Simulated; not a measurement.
# Layers for a solidly mounted resonator

A short materials screen. An acoustic mirror alternates quarter-wave layers of high and low impedance; the larger the ratio, the fewer layers.

bcc Mo serves as the reference. Each row is paired with the reference. Frequency 3.5 GHz, 4 pairs, polycrystalline averages.

### Data

Methods, by column: density: LDA, relaxed cell; longitudinal speed: LDA, elastic tensor, Hill average.

Working rules: Z = ρ v_l; layer = v_l/4f; ratio = larger Z over smaller Z; isolation ≈ 20 × 4 × log₁₀(ratio), up to a constant set by the substrate.

| crystal | density (g/cm³) | v_l (km/s) | impedance (MRayl) | quarter wave (nm) | impedance ratio | isolation (dB) |
|---|---|---|---|---|---|---|
| IrAs3 (Im-3, cI32) | 9.23 | 5.46 | 50.40 | 390 | 1.386 | 11 |
| CdSiP2 (chalcopyrite) | 4.12 | 5.93 | 24.43 | 424 | 2.858 | 36 |
| bcc Mo, reference | 10.58 | 6.60 | 69.83 | 471 | 1.000 | 0 |
| InGaP2 (R3m, hR4) | 4.62 | 5.38 | 24.86 | 384 | 2.809 | 36 |

Runs started from generated or typed cells of the structure named: CdSiP2; bcc Mo. Whether these are the forms stable at ambient conditions was not checked: IrAs3 (Im-3, cI32). No claim is made that these are known or stable phases: InGaP2 (R3m, hR4). Spin–orbit coupling is left out unless named.

### Worked example

Arithmetic for IrAs3 (Im-3, cI32):

- Z = 9.23 × 5.46 = 50.40 MRayl
- quarter wave: 5.46 km/s/(4 × 3.5 GHz) = 390 nm
- impedance ratio: larger of 50.40/69.83 and its inverse = 1.386
- isolation: 20 × 4 × log₁₀(1.386) = 11 dB

### Result

In order of impedance ratio, highest first: CdSiP2 (2.858 ± 0.18) ≈ InGaP2 (R3m, hR4) (2.809 ± 0.18), IrAs3 (Im-3, cI32) (1.386 ± 0.089). The ± follows from allowances picked for this note (density 4 %, longitudinal speed 5 %), carried to first order and added in quadrature, each row's own inputs moving alone; ≈ joins neighbours closer than their two ± added in quadrature.

### Caveats

Sputtered films are textured or amorphous and softer than these crystals; shear waves need a mirror of their own. Where several phases of a formula are at hand, those over 0.1 eV/atom above the lowest were not drawn (by r²SCAN where it compared them, else by the largest value; a layered or molecular lowest phase counts only with a dispersion term); other phases could lie lower still. Rows are a sample by related chemistry or structure, familiar materials first, kept where one row at least reaches a ratio of 2.5. Limits of the draw: impedance over 8 MRayl; for moduli and speeds, an anisotropy index under 2.5, no layered crystals; no unfamiliar magnets, and cubic perovskites only if shown or known to be stable. As a rule kept out of such tables: 4f compounds, open-shell compounds run without a Hubbard term, cells found unstable in the tests at hand, cells close to a higher symmetry, and runs set to a pressure or over 12 % in volume from the crystal's fullest run.
